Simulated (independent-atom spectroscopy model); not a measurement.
# X-ray reflectivity of TiSi₂ / Ag / Rh / IrO₂ / MgO

Simulated: specular X-ray reflectivity by Parratt recursion with Névot-Croce roughness and Henke factors; no beam divergence or background; θ is the grazing angle of incidence, not 2θ. Photon energy 8047.8 eV; layers from the top.

| layer | density (g/cm³) | thickness (nm) | roughness of its top (nm) |
| --- | --- | --- | --- |
| TiSi₂ | 3.56 | 32.1 | 0.69 |
| Ag | 10.14 | 10.8 | 0.62 |
| Rh | 12.14 | 12.7 | 0.27 |
| IrO₂ | 10.28 | 2.41 | 0.8 |
| MgO | 3.58 | substrate | 0.24 |

(θ (°), log₁₀ R): (0.070, -0.01), (0.090, -0.02), (0.110, -0.02), (0.130, -0.02), (0.150, -0.03), (0.170, -0.04), (0.190, -0.04), (0.210, -0.05), (0.230, -0.07), (0.250, -0.10), (0.270, -0.19), (0.290, -1.00), (0.310, -0.39), (0.330, -0.31), (0.350, -0.58), (0.370, -0.57), (0.390, -0.35), (0.410, -0.38), (0.430, -0.63), (0.450, -0.88), (0.470, -1.04), (0.490, -1.80), (0.510, -1.14), (0.530, -1.28), (0.550, -1.97), (0.570, -2.24), (0.590, -1.81), (0.610, -1.45), (0.630, -1.50), (0.650, -1.97), (0.670, -2.59), (0.690, -2.63), (0.710, -2.93), (0.730, -2.39), (0.750, -2.19), (0.770, -2.47), (0.790, -3.42), (0.810, -4.64), (0.830, -3.71), (0.850, -2.73)

The reflectivity stays below one half from 0.29° on. Away from its ends the grid shows 6 minima deeper than 0.02 in log₁₀ R, and log₁₀ R is -2.7 at 0.85°. Above the critical angle this step would barely resolve the fastest fringes.
